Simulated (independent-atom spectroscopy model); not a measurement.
HfPt₃: microprobe k-ratios

Material: HfPt₃, density 20.028 g/cm³ (from a cell in the Crystallography Open Database). Simulated microprobe data: single-scattering Monte Carlo (8000 tracks, Dirac elastic cross sections, Joy-Luo stopping), k-ratios against notional pure-element standards, absorption on the way out, no fluorescence or Coster-Kronig feeding. H to Be give no line.

Input settings:

```yaml
task: "epma"
elements: ["Hf", "Pt"]
counts: [1, 3]
density: 20.028   # g/cm^3
beam_energy: 10.0   # keV
take_off_angle: 40   # deg
```

Beam 10 keV at normal incidence, take-off angle 40°.

| line | mass share (%) | k-ratio | k / mass fraction | escaping fraction | mean depth (nm) |
| --- | --- | --- | --- | --- | --- |
| Hf Mα | 23.4 | 0.227 | 0.97 | 0.80 | 49 |
| Pt Mα | 76.6 | 0.713 | 0.93 | 0.80 | 47 |

Run: 0.33 s of CPU time on 1 thread of Intel(R) Xeon(R) Processor @ 2.60GHz (shared host), peak memory 0.87 GiB. The time includes the standards where they had not yet been cached.
